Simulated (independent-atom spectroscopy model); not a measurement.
## X-ray reflectivity of GaP / TiN / Ta / InSb / InP

Calculated: specular X-ray reflectivity by Parratt recursion with Névot-Croce roughness and Henke factors; no beam divergence or background; θ is the grazing angle of incidence, not 2θ. Photon energy 8047.8 eV; layers from the top.

```csv
layer,density (g/cm³),thickness (nm),roughness of its top (nm)
GaP,4,3.7,0.5
TiN,4.76,4.1,0.26
Ta,14.42,15.9,0.6
InSb,5.02,3.11,0.69
InP,4.81,substrate,0.45
```

| θ (°) | log₁₀ R |
| --- | --- |
| 0.09 | -0.01 |
| 0.13 | -0.01 |
| 0.17 | -0.02 |
| 0.21 | -0.03 |
| 0.25 | -0.04 |
| 0.29 | -0.06 |
| 0.33 | -0.08 |
| 0.37 | -0.13 |
| 0.41 | -0.23 |
| 0.45 | -0.39 |
| 0.49 | -0.65 |
| 0.53 | -1.27 |
| 0.57 | -1.68 |
| 0.61 | -1.26 |
| 0.65 | -1.39 |
| 0.69 | -1.98 |
| 0.73 | -2.79 |
| 0.77 | -2.24 |
| 0.81 | -2.19 |
| 0.85 | -2.43 |
| 0.89 | -2.75 |
| 0.93 | -3.11 |
| 0.97 | -4.15 |
| 1.01 | -3.30 |
| 1.05 | -2.73 |
| 1.09 | -2.60 |
| 1.13 | -2.76 |
| 1.17 | -3.21 |
| 1.21 | -3.56 |
| 1.25 | -3.25 |
| 1.29 | -3.15 |
| 1.33 | -3.34 |
| 1.37 | -3.89 |
| 1.41 | -5.21 |
| 1.45 | -4.89 |
| 1.49 | -4.89 |
| 1.53 | -5.06 |
| 1.57 | -4.33 |
| 1.61 | -4.04 |
| 1.65 | -4.07 |

The reflectivity stays below one half from 0.45° on. Away from its ends the grid shows 6 minima deeper than 0.02 in log₁₀ R, and log₁₀ R is -4.1 at 1.65°.
